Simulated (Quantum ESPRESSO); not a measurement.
```yaml
crystal:
  lattice:
    - [4.14409, 0.00000, 0.00000]
    - [0.00000, 3.36025, 0.00000]
    - [-1.90916, 0.00000, 5.27504]
  atoms:
    - { symbol: Sc, position: [0.66425, 0.25000, 0.81347] }
    - { symbol: Sc, position: [0.33575, 0.75000, 0.18653] }
    - { symbol: H, position: [0.99357, 0.75000, 0.59705] }
    - { symbol: H, position: [0.00643, 0.25000, 0.40295] }
    - { symbol: O, position: [0.23208, 0.25000, 0.94276] }
    - { symbol: O, position: [0.76792, 0.75000, 0.05724] }
    - { symbol: O, position: [0.74724, 0.75000, 0.56617] }
    - { symbol: O, position: [0.25276, 0.25000, 0.43383] }
```
The cell comes from the Materials Project (a computed structure). It is ScHO2 in P2₁/m; whether this form has been observed was not checked. Stability against distortions was not tested. Forces on the atoms reach 0.21 eV/Å at this level. The run has no spin polarisation.

A lattice sum over point charges, one formal value an element (Sc +3, H +1, O -2), with no Sternheimer factor, costs far less than a self-consistent run. Taken along the main axis of each site's self-consistent tensor, it gives:

| site | V along that axis, point charges (a.u.) |
|---|---|
| Sc (atoms 1, 2) | -0.002 |
| H (atoms 3, 4) | -0.625 |
| O1 (atoms 5, 6) | -0.023 |
| O2 (atoms 7, 8) | 0.268 |

### Question
How do the values of a PBE PAW density (pw.x of a modified build of Quantum ESPRESSO, JTH datasets) with the all-electron reconstruction of Petrilli and co-workers compare?

### Answer
```
site  Vzz, PAW (a.u.)  PAW over point charges
----  ---------------  ----------------------
Sc              0.050                       –
H               0.420                    -0.7
O1             -0.088                     3.8
O2              1.139                     4.2
```
Along that axis the sign differs on H.  Cores are frozen. Against all-electron runs on small test molecules, this scheme's |Vzz| missed by −11 % on Sc, −3 to +1 % on H, −2 to +6 % on O.
